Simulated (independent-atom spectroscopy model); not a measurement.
Calculated: angle-resolved photoelectron peak ratio of a uniform film on a substrate, with effective attenuation lengths from TPP-2M inelastic mean free paths (nominal band gaps) corrected for elastic scattering by the single-scattering albedo, Dirac-Hartree-Slater cross sections, magic-angle geometry in the dipole approximation. Angles are from the surface normal. Film C (2.08 g/cm³) on SiO₂ (2.2 g/cm³), photon energy 1486.7 eV, peaks C 1s (film) and O 1s (substrate).

Attenuation lengths: 2.89 nm for the film peak in the film, 2.38 nm for the substrate peak in the film and 2.59 nm in the substrate.

**Question.** The model is R = R∞·[1 − exp(−d/(L_f cos θ))]/exp(−d/(L_s cos θ)), with L_f and L_s the lengths of the film and substrate peaks in the film, and R∞ = 0.8963 the ratio of the two bulk signals. How thick is the film?

| emission angle (°) | film/substrate ratio |
| --- | --- |
| 0 | 17.7 |
| 10 | 18.6 |
| 20 | 21.9 |
| 30 | 29.3 |
| 40 | 47.3 |
| 45 | 66.7 |
| 50 | 104 |
| 55 | 186 |

**Answer.** d = 7.3 nm. At normal emission 1 − exp(−d/L_f) = 0.920 and exp(−d/L_s) = 0.0466, which gives R ≈ 17.7.
